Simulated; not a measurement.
Data:

PbS:
```yaml
crystal:
  lattice:
    - [0.00000, 2.97581, 2.97581]
    - [2.97581, 0.00000, 2.97581]
    - [2.97581, 2.97581, 0.00000]
  atoms:
    - { symbol: Pb, position: [0.50000, 0.50000, 0.50000] }
    - { symbol: S, position: [0.00000, 0.00000, 0.00000] }
```

This is the r²SCAN+D4-relaxed structure.

Question: All from r²SCAN+D4 in a plane-wave PAW code, unless another level is named. Predict the Bader charges.

Answer: Pb +1.06, S -1.06 e.

Space group Fm-3m (rock salt). The cell was relaxed with r²SCAN+D4 under the symmetry of its start. Scalar-relativistic: spin–orbit coupling is off unless named, which matters more the heavier the elements.

Potentials: the earlier of the program's two PAW sets. The files were generated under PBE; for other functionals the program regenerates the frozen cores, and for LDA and PBEsol the local potential too.
